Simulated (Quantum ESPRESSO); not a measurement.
```cif
data_Ga3In3P6
_chemical_formula_sum 'P6 Ga3 In3'
_space_group_name_H-M_alt 'R3m :H'
_space_group_IT_number 160
_space_group_name_Hall 'R 3 -2"'
_cell_length_a 4.00268
_cell_length_b 4.00268
_cell_length_c 19.66934
_cell_angle_alpha 90.000
_cell_angle_beta 90.000
_cell_angle_gamma 120.000
loop_
_atom_site_label
_atom_site_type_symbol
_atom_site_symmetry_multiplicity
_atom_site_Wyckoff_symbol
_atom_site_fract_x
_atom_site_fract_y
_atom_site_fract_z
_atom_site_occupancy
P1 P 3 a 0.00000 0.00000 0.11938 1
P2 P 3 a 0.00000 0.00000 0.62995 1
Ga1 Ga 3 a 0.00000 0.00000 0.99999 1
In1 In 3 a 0.00000 0.00000 0.50066 1
```
(The calculation used a cell of 4 atoms; values per cell refer to that cell.)

Cell and atoms were relaxed with PBEsol from Materials Project entry mp-1223642, within its symmetry.

Problem. What does PBE (stringent potentials; pw.x of Quantum ESPRESSO, ONCV potentials, no spin-orbit coupling) give for the electronic structure near the Fermi level?

Solution. The PBE gap is direct, 0.72 eV at Γ. Spin-orbit splittings are left out.

The structure is a Materials Project entry; no match was found in the copy of COD used, and its stability was not checked.
